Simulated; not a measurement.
With PBEsol (plane waves, PAW), CoPdO2 in the trigonal phase (R-3m; Pd on 3a, Co on 3b, O on 6c) relaxes to a = 2.814 Å, c = 17.636 Å. Pd has 2 nearest neighbours from 1.99 Å (linear); Co has 6 nearest neighbours from 1.88 Å (octahedral); O has 4 nearest neighbours from 1.88 Å (tetrahedral). Its formation energy from the elements is -0.88 eV/atom, with no fitted shifts.

Electronic character: metallic (no gap). Gap from PBEsol with spin–orbit coupling: none (metallic). The magnetic state found is non-magnetic (starting moments vanished).

An equation-of-state fit gives a bulk modulus of 224 GPa.

The PBEsol relaxation kept the symmetry of its start. The workflow began spin-polarised and lost its moments. No Hubbard U is applied. The compound may be a true metal, but semilocal functionals without U, or a wrong spin order, can also close a gap. The references are the lowest solids computed at this level, not always the standard phases (solids in place of the gases). Scalar-relativistic: spin–orbit coupling is off unless named, which matters more the heavier the elements.

Potentials: the later of the program's two PAW sets.
